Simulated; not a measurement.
ScAs:
```
ScAs
1.0
    0.00000     2.73731     2.73731
    2.73731     0.00000     2.73731
    2.73731     2.73731     0.00000
Sc As
1 1
Direct
  0.00000   0.00000   0.00000
  0.50000   0.50000   0.50000
```

Relaxed with r²SCAN. Special points in fractions of this cell's reciprocal vectors: Γ (0.000, 0.000, 0.000); X (0.500, 0.000, 0.500); U (0.625, 0.250, 0.625); K (0.375, 0.375, 0.750); L (0.500, 0.500, 0.500); W (0.500, 0.250, 0.750).

Task: List the band energies nearest the Fermi level at these points for r²SCAN in a plane-wave PAW code.

Result: In eV from the Fermi level; about four levels below and three above (degenerate sets whole), none deeper than 8.9 eV; points with the same levels are listed once.

| k | below | above |
|---|---|---|
| Γ | – | 0.73 0.73 0.73 |
| X | -4.01 -1.21 -1.21 -0.43 | 2.09 3.08 3.08 |
| U | -3.66 -3.34 -1.80 | 1.24 2.82 3.17 |
| L | -5.13 -2.18 -2.18 | 2.65 2.65 3.11 |
| W | -3.27 -3.27 -2.69 | 2.34 2.34 2.91 |

Space group Fm-3m (rock salt). The first step of the workflow began from a Materials Project structure, measured or hypothetical; the Crystallography Open Database files this formula in space group No. 225, but the cells were not matched. Whether it is the stable phase at ambient conditions was not checked. The r²SCAN relaxation kept the symmetry of its start; its stability against distortions is not shown here. No spin polarisation was allowed. Scalar-relativistic: spin–orbit coupling is off unless named, which matters more the heavier the elements.

Potentials: the later of the program's two PAW sets.
